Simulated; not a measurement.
TeO₂:
Space group P2₁2₁2₁ (No. 19); a = 4.2952 Å, b = 4.9404 Å, c = 8.5650 Å, α = 90.00°, β = 90.00°, γ = 90.00°

```csv
atom,site,symmetry,x,y,z
Te,4a,1,0.3628,0.0283,0.6016
O,4a,1,0.2780,0.3595,0.4599
O,4a,1,0.1806,0.7710,0.2853
```

Relaxed at zero pressure with PBEsol (plane waves, PAW).

**Question.** The volume is lowered by 6 % and shape and atoms relax at that volume. What pressure results, and how do the axes share the change?

**Answer.** 1.8 GPa; a -2.9 %, b -1.1 %, c -2.1 %; the energy rises by 5 meV/atom.

**Question.** Give the new structure.

**Answer.** 
Space group P2₁2₁2₁ (No. 19); a = 4.1690 Å, b = 4.8864 Å, c = 8.3863 Å, α = 90.00°, β = 90.00°, γ = 90.00°

```json
[
 {"atom": "Te", "site": "4a", "symmetry": "1", "x": "0.3399", "y": "0.0207", "z": "0.6006"},
 {"atom": "O", "site": "4a", "symmetry": "1", "x": "0.2725", "y": "0.3580", "z": "0.4586"},
 {"atom": "O", "site": "4a", "symmetry": "1", "x": "0.1976", "y": "0.7796", "z": "0.2895"}
]
```

The phase is kept; no other phase was compared at this pressure.

Space group P2_12_12_1. The first step of the workflow began from a Materials Project structure, measured or hypothetical; the Crystallography Open Database files this formula in space group No. 19, but the cells were not matched. Its standing as an ambient phase is unchecked. The PBEsol relaxation kept the symmetry of its start; its stability against distortions is not shown here. Spin–orbit coupling is left out wherever it is not named.

Potentials: the earlier of the program's two PAW sets. The files were generated under PBE; for other functionals the program regenerates the frozen cores, and for LDA and PBEsol the local potential too.
